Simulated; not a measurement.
According to PBE in a plane-wave PAW code, Zr in the hexagonal phase (P6/mmm; Zr on 1a, Zr on 2d) relaxes to a = 5.042 Å, c = 3.149 Å.

Electronic character: metallic (no gap). Gap from PBE with spin–orbit coupling: none (metallic).

The bulk modulus is 95.3 GPa.

This is a known high-pressure phase of the composition, computed here at zero pressure and temperature. The cell was relaxed with PBE under the symmetry of its start; whether a distortion lowers the energy is not shown. No spin polarisation was allowed. Axis ratios of metals converge slowly with the k-mesh, so a and c are less sure than the volume. Scalar-relativistic: spin–orbit coupling is off unless named, which matters more the heavier the elements.

Potentials: the later of the program's two PAW sets.
